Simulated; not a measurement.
TaTe:
```
TaTe
1.0
    0.00000     2.81116     2.81116
    2.81116     0.00000     2.81116
    2.81116     2.81116     0.00000
Ta Te
1 1
Direct
  0.00000   0.00000   0.00000
  0.50000   0.50000   0.50000
```

Relaxed with PBEsol. Special points in fractions of this cell's reciprocal vectors: Γ (0.000, 0.000, 0.000); X (0.500, 0.000, 0.500); U (0.625, 0.250, 0.625); K (0.375, 0.375, 0.750); L (0.500, 0.500, 0.500); W (0.500, 0.250, 0.750).

**Question.** List the band energies nearest the Fermi level at these points for plane-wave PAW PBEsol with spin–orbit coupling.

**Answer.** In eV from the Fermi level; about four levels below and three above (degenerate sets whole), none deeper than 8.9 eV; points with the same levels are listed once.

```csv
k,below,above
Γ,-1.00 -1.00 -1.00 -1.00,2.26 2.26 5.81 5.81
X,-0.40 -0.40 -0.17 -0.17,0.94 0.94 1.31 1.31
U,-4.44 -4.44 -1.70 -1.70,0.51 0.51 0.87 0.87
L,-5.17 -5.17 -4.88 -4.88,0.18 0.18 0.36 0.36
W,-0.04 -0.04 -0.02 -0.02,1.06 1.06 1.85 1.85
```

Space group Fm-3m (rock salt). The start of the workflow was typed in or built on a structure type; neither database checked (COD, Materials Project) lists it. Its standing as an ambient phase is unchecked. Symmetry was held in the PBEsol relaxation. At this level the phase is mechanically unstable. No spin polarisation was allowed. Its formation energy is positive at this level, so the cell may be metastable or incomplete. With an odd number of electrons in the cell and no spin polarisation, the count alone makes it a metal.

Potentials: the earlier of the program's two PAW sets. The files were generated under PBE; for other functionals the program regenerates the frozen cores, and for LDA and PBEsol the local potential too.
